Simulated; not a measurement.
# Is this Si5Ge stable against decomposition?

Level of theory: DFT PBE, scalar-relativistic, plane waves, PAW. Settings: cutoff 420 eV, Γ-centred meshes spaced at most about 0.3 Å⁻¹, and about 0.25 Å⁻¹ or finer for metals (2π included), Gaussian smearing. No spin polarisation.

The zero of energy is the elements' standard structures at the same level; no fitted shifts are applied.

All energies are static (0 K, no zero-point motion).

The competitors are the elements and 3 reference phases of this chemical system (from databases or known types: Si7Ge, SiGe, SiGe2), relaxed at the same level; other known phases may be missing.

The candidate was reached from: Be5Pt type (F-43m).

```yaml
crystal:
  lattice:
    - [0.00000, 3.62890, 3.62890]
    - [3.62890, 0.00000, 3.62890]
    - [3.62890, 3.62890, 0.00000]
  atoms:
    - { symbol: Si, position: [0.75000, 0.75000, 0.75000] }
    - { symbol: Si, position: [0.87440, 0.37520, 0.37520] }
    - { symbol: Si, position: [0.37520, 0.37520, 0.37520] }
    - { symbol: Si, position: [0.37520, 0.87440, 0.37520] }
    - { symbol: Si, position: [0.37520, 0.37520, 0.87440] }
    - { symbol: Ge, position: [0.00000, 0.00000, 0.00000] }
```

Problem. Is it stable, and against what?

Solution. Not stable. Its formation energy is 0.578 eV/atom. The lowest competing mixture at this composition is this:

```csv
phase,space group,source,share of atoms,ΔE_f (eV/atom)
Si,-,element,0.8333,-0.0007
Ge,-,element,0.1667,-0.0032
```

The lowest database cells of Si (-0.0007) and Ge (-0.0032) lie slightly below the reference, hence the non-zero entries.

The mixture lies at -0.001 eV/atom, and the candidate lies 0.58 eV/atom above it. The candidate matches no cell in the subsets of the Crystallography Open Database and the Materials Project at hand. A phase this far over the hull is unlikely to be made.
